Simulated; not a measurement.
How far is this BP2 from the hull?

These are results of DFT PBE, scalar-relativistic, plane waves, PAW, not measurements. Settings: cutoff 420 eV, Γ-centred meshes spaced at most about 0.3 Å⁻¹, and about 0.25 Å⁻¹ or finer for metals (2π included), Gaussian smearing. No spin polarisation.

Formation energies are uncorrected and refer to the elements' standard structures at the same level. The references include black phosphorus.

Temperature and zero-point effects are left out. In BP2 P4/mmm an odd number of electrons in the primitive cell allows no gap without spin; a larger cell or a magnetic state could open one. The reference form of P is held partly by dispersion forces, which this level lacks.

The competitors are the elements and 2 reference phases of this chemical system (from databases or known types: B6P, BP), relaxed at the same level; other known phases may be missing.

The candidate was reached from: random cell.

```cif
data_structure
_symmetry_space_group_name_H-M 'P 1'
_symmetry_Int_Tables_number 1
_cell_length_a 4.1819
_cell_length_b 4.1819
_cell_length_c 2.2419
_cell_angle_alpha 90.000
_cell_angle_beta 90.000
_cell_angle_gamma 90.000
_cell_volume 39.21
loop_
_atom_site_label
_atom_site_type_symbol
_atom_site_fract_x
_atom_site_fract_y
_atom_site_fract_z
_atom_site_occupancy
B1 B 0.50000 0.50000 0.00000 1
P1 P 0.00000 0.50000 0.00000 1
P2 P 0.50000 0.00000 0.00000 1
```

Question: Where does it stand against these competitors?

Answer: Not stable. Its formation energy is 0.740 eV/atom. The lowest competing mixture at this composition is this:

```
phase      space group             source  share of atoms  ΔE_f (eV/atom)
    P                -            element          0.3333         -0.0005
   BP  F-43m (No. 216)  Materials Project          0.6667          -0.429
```

The lowest database cell of P (-0.0005) lies slightly below the reference, hence the non-zero entry.

The mixture lies at -0.286 eV/atom, and the candidate lies 1.03 eV/atom above it. The candidate matches no cell in the subsets of the Crystallography Open Database and the Materials Project at hand. The margin is far too high for a likely synthesis. It holds P–P chains (shortest 2.24 Å).
